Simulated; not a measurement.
# MgBr2 (P-3m1): effective masses from band slopes

Level of theory: PBEsol, PAW on the program's default frozen-core files (fitted under PBE), scalar-relativistic.

The cell comes from a PAW relaxation under the same functional.

The run reads the converged density of an earlier one (folder ck) and solves the listed points alone.

Command:

```sh
dft run input.yaml --threads 2 --pin off --max-ram 6144MiB --backend cpu --events-out ev --progress --plain --runs-dir out
```

Input file:

```yaml
crystal:
  lattice:
    - [3.81875738352, 0.0, 0.0]
    - [-1.90937869176, 3.30714090502, 0.0]
    - [0.0, 0.0, 6.59760758002]
  atoms:
    - { symbol: Mg, position: [0.0, 0.0, 0.0] }
    - { symbol: Br, position: [0.333333333333, 0.666666666667, 0.227857805914] }
    - { symbol: Br, position: [0.666666666667, 0.333333333333, 0.772142194086] }
kpoints:
  mp_grid: { grid: [8, 8, 4] }
scf:
  occupations: { method: fixed }
hamiltonian:
  xc: pbesol
  pseudopotentials: { kind: paw }
output:
  eigenstates:
    kpoints:
      - [0.0, 0.0, 0.0]
      - [0.003038871, -0.001519435, 0.0]
      - [0.006077741, -0.003038871, 0.0]
      - [0.012155482, -0.006077741, 0.0]
      - [0.0, 0.002631739, 0.0]
      - [0.0, 0.005263478, 0.0]
      - [0.0, 0.010526956, 0.0]
      - [0.0, 0.0, 0.005250209]
      - [0.0, 0.0, 0.010500419]
      - [0.0, 0.0, 0.021000837]
      - [0.002148806, 0.000786518, 0.0]
      - [0.004297612, 0.001573035, 0.0]
      # ... 28 further points ...
      - [0.0, 0.007443682, 0.014849834]
      - [0.001754493, 0.000642189, 0.00303121]
      - [0.003508985, 0.001284378, 0.006062419]
      - [0.007017971, 0.002568756, 0.012124839]
    de_dk: true
    e_range: [-3, 7.414955777143]
checkpoint:
  read: ck
  post_process_only: true
```

Output (shortened where marked):

```
basis.xc_grid: this run sums the functional at the earlier run's level, 2; the deck as this run reads it gives 1
Warning: RAYON_NUM_THREADS=2 ignored (pool sized by the plan → 2); use --threads N
Engine: dft, x86_64-unknown-linux-gnu
Pseudopotentials: kind: paw
Pseudopotential: Mg, paw, valence charge 10, recommended cutoff 420 eV (normal), Mg.paw
Pseudopotential: Br, paw, valence charge 7, recommended cutoff 420 eV (normal), Br.paw
Functional definition: PBEsol
  exchange = pbesol_x
  correlation = pbesol_c
Crystal: 3 atoms, lattice volume = 83.322 Å³
Basis set: ecut = 420 eV, 1631 PW (Γ), exchange–correlation on 54×54×90 points (8 copies of the dense FFT grid, shifted against one another)
Bands: 16, of which v1, the nominal top of the filled ones, is band 12 counted from 1 (11 counted from 0)
Symmetry: 12 space group operations
Space group: P-3m1 (ITA 164), of the structure as read, at distance tolerance 4.4e-5 Å
k-points: 35 of 256
Non-local potential: Mg, projectors of the file, l = 0: 3, l = 1: 2, l = 2: 1
Non-local potential: Br, projectors of the file, l = 0: 2, l = 1: 2, l = 2: 2
[... 6 lines left out ...]
Stability of the state it starts from, as read at its close in the unpolarized treatment: not read negative (Ritz values of 1 − χ₀K, real part plus size of imaginary part, from 0.90 to 0.97, by its mixing steps under the symmetry ...
Initial wavefunctions: pseudopotential atomic-orbital guess
Functional: x = pbesol(κ = 0.804, μ = 0.12345679012345678), c = pbesol(β = 0.046)
NSCF: frozen V_eff on 35 k-points
SCF 1: post-processed at a frozen density
  greatest PAW one-centre occupation: 1.000 electrons in one spin orbital (limit 2), on the Mg atom at site 0 (counted from 0), in its partial waves of l = 0
NSCF: frozen V_eff on 44 k-points
post-processed at a frozen density (a non-self-consistent diagonalisation pass)
Frozen density: held to its close (this run's Kohn–Sham map moves it by 0.997 times the closing residual that it is held to, a close tighter than 2.5e-8 e/Å³ being held as that figure; up to 4 times is held)
Free energy (F): -7389.519612 eV
Harris-Foulkes:  -7389.519612 eV  (|F-HF|=3.64e-12)
Internal energy: -7389.519612 eV  (E = F + TS)
E sigma→0 (E₀):  -7389.519612 eV
Fermi energy:    2.061880 eV
--- Per-component energies (eV) ---
  E_band       = -412.293867
  E_kinetic    = 344.081145
  E_local      = -2512.795177  (includes V_loc(G=0)·N_el)
  E_nonlocal   = 237.366389
  E_hartree    = 908.041128
  E_xc         = -552.701988
  E_vxc        = -246.104976  (∫ρ·V_xc dr)
  E_paw        = -4687.352982  (= ΣΔE_a)
  E_vpaw       = -50.923501  (= ΣTr[D̂ρ^β])
  E_aug_tail   = -0.000004  (compensation charges beyond the density's cutoff)
  E_ewald      = -1126.401526
  E_core_change = 0.243403  (= ΣΔE_core)
  E_smearing   = -0.000000  (= −TS)
  E_closure    = 0.000000  (closes the sum)
  Σ components = -7389.519612   (vs F -7389.519612, Δ=0.00e0)
```

The pass finished at the stored density.

### Masses along directions

Band extrema of a crystal from Kohn-Sham levels and slopes, searched on the fine mesh and refined; masses in electron masses from slopes a step away, negative for holes; Cartesian axes as in the input; branches counted from each extremum; the finite step makes the lightest masses up to 3 per cent heavy.

```
Fine mesh : 10, 10, 6
```

```
      side  point  k a (r.l.u.)  k b (r.l.u.)  k c (r.l.u.)  direction  number  level from its edge (eV)  band mass (mₑ)
conduction  Gamma             0             0             0          x       1                         0          0.2695
conduction  Gamma             0             0             0          y       1                         0          0.2695
conduction  Gamma             0             0             0          z       1                         0          0.3466
conduction  Gamma             0             0             0        x+y       1                         0          0.2695
conduction  Gamma             0             0             0        x+z       1                         0          0.3032
conduction  Gamma             0             0             0        y+z       1                         0          0.3032
conduction  Gamma             0             0             0      x+y+z       1                         0          0.2911
   valence  Gamma             0             0             0          x       1                         0           -6.46
   valence  Gamma             0             0             0          x       2                         0         -0.3343
   valence  Gamma             0             0             0          x       3                    -0.042           3.194
   valence  Gamma             0             0             0          y       1                         0          -6.468
   valence  Gamma             0             0             0          y       2                         0         -0.3342
   valence  Gamma             0             0             0          y       3                    -0.042           3.194
   valence  Gamma             0             0             0          z       1                         0          -8.865
   valence  Gamma             0             0             0          z       2                         0          -8.865
   valence  Gamma             0             0             0          z       3                    -0.042         -0.3745
   valence  Gamma             0             0             0        x+y       1                         0          -6.464
   valence  Gamma             0             0             0        x+y       2                         0         -0.3342
   valence  Gamma             0             0             0        x+y       3                    -0.042           3.194
   valence  Gamma             0             0             0        x+z       1                         0          -7.479
   valence  Gamma             0             0             0        x+z       2                         0         -0.6456
   valence  Gamma             0             0             0        x+z       3                    -0.042         -0.8467
   valence  Gamma             0             0             0        y+z       1                         0          -7.698
   valence  Gamma             0             0             0        y+z       2                         0         -0.6443
   valence  Gamma             0             0             0        y+z       3                    -0.042          -0.846
   valence  Gamma             0             0             0      x+y+z       1                         0          -6.978
   valence  Gamma             0             0             0      x+y+z       2                         0         -0.4931
   valence  Gamma             0             0             0      x+y+z       3                    -0.042          -1.465
```

**Band extrema**

Principal masses of single bands.

```json
{
 "Fine mesh": "10, 10, 6",
 "Band gap": "4.415 eV",
 "Least direct gap on mesh": "4.415 eV"
}
```

| side | point | k a (r.l.u.) | k b (r.l.u.) | k c (r.l.u.) | valleys | level (eV over the valence top) | mass light (mₑ) | mass middle (mₑ) | mass heavy (mₑ) |
| --- | --- | --- | --- | --- | --- | --- | --- | --- | --- |
| conduction | Gamma | 0 | 0 | 0 | 1 | 4.415 | 0.2695 | 0.2695 | 0.3466 |
| valence | Gamma | 0 | 0 | 0 | 1 | 0 | – | – | – |

Known limits: frozen-core PAW files fitted under PBE, their cores solved anew for the functional of the run; no spin-orbit coupling on heavy atoms; semilocal gaps are low, and what follows the gap (onsets, screening, light masses) shifts with it; no dispersion correction, so the spacing and stiffness between layers or molecules are poor; without spin-orbit coupling, bands that meet at the valence top are not the light and heavy holes of experiment.

It took 1.4 s on 2 threads of Intel(R) Xeon(R) Platinum 8488C (Sapphire Rapids), on a shared host, peak memory 0.33 GiB.
